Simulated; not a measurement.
# AcCl (space group R-3m, from a cell of LaCl)

Computed with an electronic-structure code (plane waves, PAW, 600 eV cutoff): PBE, scalar-relativistic, no spin polarisation, Γ-centred 10×10×10 mesh, 0.05 eV Gaussian smearing. The datasets are the program's generated set soft_2.

```
CELL_PARAMETERS angstrom
2.10933 1.21782 10.70825
-2.10933 1.21782 10.70825
0.00000 -2.43564 10.70825
ATOMIC_POSITIONS crystal
Ac 0.21773 0.21773 0.21773
Ac 0.78227 0.78227 0.78227
Cl 0.39078 0.39078 0.39078
Cl 0.60922 0.60922 0.60922
```

The start was a prototype's sites filled with these elements, not a measured cell.

The cell is relaxed to zero pressure at this level.

```json
{
  "Space group": "R-3m (No. 166)",
  "Volume": "41.26 Å³/atom",
  "Band gap": "zero (metallic)",
  "f electrons (orthogonalised atomic orbitals)": "Ac 0.33"
}
```

What does PBE give for the density of states at the Fermi level?

about 0.7 states/(eV·atom).

Fill in the formation energy from the elements (0 K, uncorrected) (PBE).

-1.46 eV/atom.

A formal count (Ac³⁺, Cl⁻) leaves 2 electrons a formula unit beyond the anions' closed shells. They go into the bands above the anion p states, which fits the metal found.

Spin–orbit coupling, which matters for such heavy elements, is left out. The structure is built of weakly bound layers, and this functional has no dispersion term, so their spacing and all that hangs on it (volume, the soft elastic constants, low modes, dielectric constants) are poorly given.

Time and hardware: the PBE single point behind this (4 atoms in its input) took 3.3 min of wall time on 2 threads (processor not recorded). The program was a development build.
